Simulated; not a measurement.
The end point of a relaxation of Si. Space group I4₁/amd (No. 141), AFLOW prototype A_tI4_141_a (A5, as in Sn). Level of theory: PBEsol (plane waves to 420 eV, PAW, scalar-relativistic).

```cif
data_Si2
_chemical_formula_sum 'Si2'
_space_group_name_H-M_alt 'P 1'
_space_group_IT_number 1
_cell_length_a 3.62578
_cell_length_b 3.62578
_cell_length_c 3.62578
_cell_angle_alpha 97.553
_cell_angle_beta 97.553
_cell_angle_gamma 137.487
loop_
_space_group_symop_operation_xyz
  'x, y, z'
loop_
_atom_site_label
_atom_site_type_symbol
_atom_site_fract_x
_atom_site_fract_y
_atom_site_fract_z
_atom_site_occupancy
Si1 Si 0.75000 0.25000 0.50000 1
Si2 Si 0.00000 0.00000 0.00000 1
```

| Property | Value |
|---|---|
| Volume per atom | 15.01 Å³ |
| Band gap | no gap (metallic) |
| Density of states at the Fermi level | about 0.34 states/eV/atom (0.05 eV Fermi–Dirac broadening, 20×20×20 k-mesh) |
| Shortest distances | Si–Si 2.48 Å |
| k-mesh | 20×20×20 |

Band energies at high-symmetry points (eV from the Fermi level; labels of this space group; no spin-orbit coupling), from −5 eV up to 2.2 eV:

```tsv
point	energies
Γ	-2.54 -2.54 -2.02 1.45
X	0.30 0.30
M	–
Z	-4.71 -4.54 -4.54
Z0	-4.71 -4.54 -4.54
P	–
N	-2.16 -1.72 -1.49 1.05
```

No spin polarisation in the result.

The run could not lose the symmetry of its start.

All atoms sit on sites fixed by symmetry, so only the cell could relax.

The relaxed structure has the type that Si is known to take under pressure; here it was relaxed at zero pressure, from a generated start.
